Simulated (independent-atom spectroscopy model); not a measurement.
**X-ray reflectivity of Nb / BN / Ti / IrO₂ / SrTiO₃**

Model calculation of the specular X-ray reflectivity by Parratt recursion with Névot-Croce roughness and Henke factors; no beam divergence or background; θ is the grazing angle of incidence, not 2θ. Photon energy 8047.8 eV; layers from the top.

```
 layer  density (g/cm³)  thickness (nm)  roughness of its top (nm)
    Nb             7.79            41.3                       0.53
    BN             2.07            47.8                       0.63
    Ti             4.44            6.21                        0.1
  IrO₂            11.62            8.63                       0.71
SrTiO₃             5.12       substrate                       0.66
```

(θ (°), log₁₀ R): (0.060, -0.01), (0.070, -0.01), (0.080, -0.01), (0.090, -0.01), (0.100, -0.01), (0.110, -0.02), (0.120, -0.02), (0.130, -0.02), (0.140, -0.02), (0.150, -0.02), (0.160, -0.02), (0.170, -0.03), (0.180, -0.03), (0.190, -0.03), (0.200, -0.03), (0.210, -0.04), (0.220, -0.04), (0.230, -0.04), (0.240, -0.04), (0.250, -0.05), (0.260, -0.05), (0.270, -0.05), (0.280, -0.06), (0.290, -0.06), (0.300, -0.07), (0.310, -0.08), (0.320, -0.08), (0.330, -0.09), (0.340, -0.11), (0.350, -0.12), (0.360, -0.15), (0.370, -0.20), (0.380, -0.30), (0.390, -0.51), (0.400, -0.52), (0.410, -0.80), (0.420, -0.59), (0.430, -0.98), (0.440, -1.38), (0.450, -0.73), (0.460, -0.93), (0.470, -1.41), (0.480, -0.90), (0.490, -1.21), (0.500, -2.64), (0.510, -1.10), (0.520, -1.06), (0.530, -1.75), (0.540, -1.42), (0.550, -1.13), (0.560, -1.47), (0.570, -3.51), (0.580, -1.57), (0.590, -1.43), (0.600, -1.90), (0.610, -1.92), (0.620, -1.47), (0.630, -1.50), (0.640, -2.01), (0.650, -3.35)

The reflectivity stays below one half from 0.38° on. Away from its ends the grid shows 7 minima deeper than 0.02 in log₁₀ R, and log₁₀ R is -3.4 at 0.65°.
